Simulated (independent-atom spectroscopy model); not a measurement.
Calculated thin-foil intensities (RBEB ionisation, xraylib yields and rates) for an ideal detector. Only a fixed set of main lines is modelled (Kα, Kβ; from Sc Lℓ, Lη, Lα, Lβ1-4,6,15, Lγ1-3; from Gd Mα and Mβ, which are rough), and Siegbahn partners within 80 eV are merged at their weighted mean. Lines under 0.5 % are left out. Conditions: 300 keV beam, spectrum up to 10 keV.

Question: Which composition gives this spectrum?

```tsv
energy (keV)	relative intensity
2.121	73.7
2.203	39.6
2.503	3.7
2.660	1.1
2.838	100.0
2.990	37.2
3.045	3.5
3.062	8.6
3.087	0.69
3.172	8.1
3.272	1.1
3.329	3.1
3.443	94.1
3.553	1.5
3.663	39.9
3.734	16.7
3.792	0.71
3.905	11.1
4.132	4.8
4.376	3.3
8.494	2.6
9.628	5.3
9.713	46.8
```

In this model the signal per atom, relative to the largest, is 1.00 for the peak at 2.121, 0.679 for the peak at 2.838, 0.638 for the peak at 3.443.

A. Sn₂Pd₃Au
B. Sn₂Pd₂Au₃
C. Sn₂PdAu
D. Sn₂Pd₂Au

Answer: D. Assignments: 2.121 Au Mα1,2, 2.203 Au Mβ, 2.503 Pd Lℓ, 2.660 Pd Lη, 2.838 Pd Lα1,2, 2.990 Pd Lβ1, 3.045 Sn Lℓ, 3.062 Pd Lβ3,4, 3.087 Pd Lβ6, 3.172 Pd Lβ2,15, 3.272 Sn Lη, 3.329 Pd Lγ1, 3.443 Sn Lα1,2, 3.553 Pd Lγ2,3, 3.663 Sn Lβ1, 3.734 Sn Lβ3,4, 3.792 Sn Lβ6, 3.905 Sn Lβ2,15, 4.132 Sn Lγ1, 4.376 Sn Lγ2,3, 8.494 Au Lℓ, 9.628 Au Lα2, 9.713 Au Lα1. Intensity over signal per atom gives Au 73.7/1.00 ≈ 74, Pd 100.0/0.679 ≈ 150, Sn 94.1/0.638 ≈ 150, in the ratio 1 : 2 : 2.
